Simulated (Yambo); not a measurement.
Yambo run on SnS2 (space group P6_3mc, No. 186). The wavefunctions come from this Quantum ESPRESSO step (PBE, PseudoDojo stringent norm-conserving files, scalar-relativistic):

```
&CONTROL
  calculation = 'nscf'
  pseudo_dir = './pseudo'
  outdir = './out'
/
&SYSTEM
  ibrav = 0
  nat = 6
  ntyp = 2
  ecutwfc = 102.0
  ecutrho = 408.0
  occupations = 'fixed'
  force_symmorphic = .true.
  nbnd = 406
/
&ELECTRONS
  conv_thr = 6.000000000000001e-09
  diago_full_acc = .true.
  diago_thr_init = 1e-08
/
ATOMIC_SPECIES
S 32.0600 S.upf
Sn 118.7100 Sn.upf
CELL_PARAMETERS angstrom
  3.669634949863   0.000000000000   0.000000000000
 -1.834817474932   3.177997089197   0.000000000000
  0.000000000000   0.000000000000  11.644108646000
ATOMIC_POSITIONS crystal
S   0.666666667000   0.333333333000   0.751881340200
S   0.333333333667   0.666666666333   0.251881340200
S   0.000000000333   0.000000000000   0.998040776100
S   0.000000000333   0.000000000000   0.498040776100
Sn   0.333333333667   0.666666666333   0.625077883700
Sn   0.666666667000   0.333333333000   0.125077883700
K_POINTS automatic
3 3 1 0 0 0
```

Yambo input:

```
rim_cut
gw0
dyson
el_el_corr
HF_and_locXC
ppa
em1d
RandQpts= 1000000
RandGvec= 1 Ry
EXXRLvcs= 102 Ry
VXCRLvcs= 408 Ry
Chimod= "HARTREE"
% BndsRnXp
 9 | 404 |
%
NGsBlkXp= 12 Ry
% LongDrXp
 1.0 | 1.0 | 1.0 |
%
PPAPntXp= 27.2114 eV
% GbndRnge
 1 | 404 |
%
GTermKind= "BG"
DysSolver= "n"
ExtendOut
% QPkrange
 1 | 1 | 34 | 35 |
 2 | 2 | 34 | 35 |
 3 | 3 | 34 | 35 |
%
```

k points by index: 1 = Γ, 2 = (0, 0.333, 0), 3 = K.

Table of the .qp output:

```
#    K-point    Band    Eo [eV]    E [eV]    E-Eo [eV]    Vxc [eV]    Vnlxc [eV]    Sc|Eo [eV]    Sc|E [eV]    dSc/dw|Eo [eV]    Re(Z)    Im(Z)
#
    1    34    0.000000    -0.710414    -0.710414    -13.52601    -16.20929    1.761080    1.972868    -8.111084    0.770368    -0.001470
    1    35    1.715232    1.947817    0.232585    -13.12496    -9.071152    -3.761105    -3.821221    -7.030517    0.794679    -0.001324
    2    34    -0.277543    -0.961403    -0.683861    -13.64017    -16.27197    1.744218    1.947936    -8.104910    0.770502    -0.001496
    2    35    1.581547    1.791136    0.209589    -12.69523    -8.980499    -3.450794    -3.505144    -7.053503    0.794146    -0.001339
    3    34    -0.362907    -1.077764    -0.714857    -13.40046    -16.11934    1.791273    2.004022    -8.097201    0.770670    -0.001503
    3    35    2.491165    2.743352    0.252188    -13.45591    -9.619670    -3.515269    -3.584047    -7.418688    0.785771    -0.001402
```
(The two width columns are left out.) Convergence of these settings isn't established.

Spin-orbit coupling is not included.

Geometry relaxed with PBE+D3(BJ).

This is not the ordinary phase of the substance; no match was found in the copy of COD used, and its stability was not checked.
